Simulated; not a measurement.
SiNi2:
```cif
data_Ni8Si4
_chemical_formula_sum 'Si4 Ni8'
_space_group_name_H-M_alt 'P 1'
_space_group_IT_number 1
_cell_length_a 4.87779
_cell_length_b 3.66097
_cell_length_c 6.93770
_cell_angle_alpha 90.000
_cell_angle_beta 90.000
_cell_angle_gamma 90.000
loop_
_space_group_symop_operation_xyz
  'x, y, z'
loop_
_atom_site_label
_atom_site_type_symbol
_atom_site_fract_x
_atom_site_fract_y
_atom_site_fract_z
_atom_site_occupancy
Si1 Si 0.29116 0.25000 0.61332 1
Si2 Si 0.70884 0.75000 0.38668 1
Si3 Si 0.20884 0.75000 0.11332 1
Si4 Si 0.79116 0.25000 0.88668 1
Ni1 Ni 0.45800 0.25000 0.29279 1
Ni2 Ni 0.54200 0.75000 0.70721 1
Ni3 Ni 0.04200 0.75000 0.79279 1
Ni4 Ni 0.95800 0.25000 0.20721 1
Ni5 Ni 0.32884 0.25000 0.93965 1
Ni6 Ni 0.67116 0.75000 0.06035 1
Ni7 Ni 0.17116 0.75000 0.43965 1
Ni8 Ni 0.82884 0.25000 0.56035 1
```

Relaxed with LDA.

Problem. Decompose the optical modes at the zone centre into irreducible representations, and say which are infrared and Raman allowed.

Solution. Point group mmm: Γ_opt = 6Ag + 3Au + 3B1g + 5B1u + 6B2g + 2B2u + 3B3g + 5B3u. Infrared: B1u, B2u, B3u. Raman: Ag, B1g, B2g, B3g.

Problem. Assign frequencies (DFPT, DFT-LDA with PAW potentials).

Solution. Au 110, Ag 113, B1u 126, Ag 151, B1g 156, B3g 165, B2g 168, Ag 179, B3u 181, B2g 199, B3g 201, B1g 201, Au 207, B3u 209, B3u 220, B2g 229, Ag 233, B2u 242, B1u 245, B1u 278, B2g 285, B3u 287, B1u 291, Ag 316, B2g 328, B3u 391, Au 392, B2u 393, Ag 394, B1u 394, B2g 396, B3g 402, B1g 407 cm⁻¹.

Subscripts of B labels follow the axes of the standard setting.

Space group Pnma. The cell was relaxed with LDA under the symmetry of its start; of distortions, only those at the zone centre were tested. No spin polarisation was allowed. As this level gives no gap, phonon frequencies hold no LO–TO term and depend on the k-mesh and smearing (Fermi–Dirac, 0.1 eV here).

Potentials: the later of the program's two PAW sets.
